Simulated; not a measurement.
With DFT-PBEsol with PAW potentials, Al₂ZnSe₄ in the tetragonal phase (I-4; Al on 2d, Al on 2b, Zn on 2a, Se on 8g) relaxes to a = 5.516 Å, c = 10.827 Å. Al on 2d has 4 nearest neighbours from 2.40 Å (tetrahedral); Al on 2b has 4 nearest neighbours from 2.41 Å (tetrahedral); Zn has 4 nearest neighbours from 2.45 Å (tetrahedral); Se has 3 nearest neighbours from 2.40 Å (trigonal pyramidal). Its formation energy from the elements is -794 meV/atom, with no fitted shifts.

The Kohn–Sham gap is 2.20 eV (direct). The valence maximum lies at Γ and the conduction minimum at Γ. HSE06 on the same cell gives 3.34 eV. Gap from PBEsol with spin–orbit coupling: 2.08 eV. Electrons at the band edge weigh 0.16, 0.16, 0.28 mₑ (principal values).

The bulk modulus is 42.9 GPa. Perturbation theory gives ε∞ = 6.59 (xx = yy), 6.62 (zz). Born charges are Al +2.47 to +2.49, Zn +2.01, Se -1.74 e. Bader charges are Al +2.11, Zn +0.71, Se -1.23 e.

The first step of the workflow began from a Materials Project structure, measured or hypothetical; the Crystallography Open Database files this formula in space group No. 82, but the cells were not matched. Whether it is the stable phase at ambient conditions was not checked. The cell was relaxed with PBEsol under the symmetry of its start; whether a distortion lowers the energy is not shown. The references are the lowest solids computed at this level, not always the standard phases. Scalar-relativistic: spin–orbit coupling is off unless named, which matters more the heavier the elements.

Potentials: the later of the program's two PAW sets.
